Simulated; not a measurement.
**Question.** Each is relaxed and computed with PBE (plane waves, PAW). Which is the only metal?
A. SiC, Pm-3n (Si on 6c, C on 6d)
B. SiSe2, anatase
C. NbN, I4_1md (Nb on 4a, N on 4a)
D. NbSi2, P6/mmm (Nb on 1a, Si on 2d)

**Answer.** D, NbSi2, P6/mmm (Nb on 1a, Si on 2d). NbSi2: metal; NbN: gap 0.32 eV (indirect); SiSe2: gap 0.31 eV (indirect); SiC: gap 1.88 eV (indirect). Constructed cells (a structure type filled with these elements, in neither database checked): NbSi2, P6/mmm (Nb on 1a, Si on 2d); NbN, I4_1md (Nb on 4a, N on 4a); SiSe2, anatase. Typed or built starts, not in the databases checked: SiC, Pm-3n (Si on 6c, C on 6d). None of the four is the compound's usual ambient phase. All cells were relaxed under the symmetry of their starts (and spin orders); stability against distortions was not tested throughout. Rows with no word on spin ran without spin polarisation. Scalar-relativistic: spin–orbit coupling is off unless named, which matters more the heavier the elements.

Potentials: the later of the program's two PAW sets.
